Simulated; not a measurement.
B$_{2}$O:
Space group P-3m1 (No. 164); a = b = 2.546 Å, c = 9.672 Å, α = β = 90.00°, γ = 120.00°

| atom | site | symmetry | x | y | z |
|---|---|---|---|---|---|
| B | 2c | 3m. | 0.0000 | 0.0000 | 0.4098 |
| B | 2d | 3m. | 0.6667 | 0.3333 | 0.0293 |
| O | 2d | 3m. | 0.6667 | 0.3333 | 0.3525 |

This is the PBE+D3(BJ)-relaxed structure.

All from plane-wave PAW PBE+D3(BJ), unless another level is named. Give the electronic character.

metallic (no gap).

Predict the formation energy from the elements (no fitted shifts).

-0.43 eV/atom.

And the density of states at the Fermi level?

0.18 states/eV per atom (mean over ±0.08 eV).

The workflow started from an entry of the Crystallography Open Database (COD). Whether it is the stable phase at ambient conditions was not checked. Symmetry was held in the PBE+D3(BJ) relaxation; whether a distortion lowers the energy is not shown. The references are the lowest solids computed at this level, not always the standard phases (solids in place of the gases).

Potentials: the later of the program's two PAW sets.
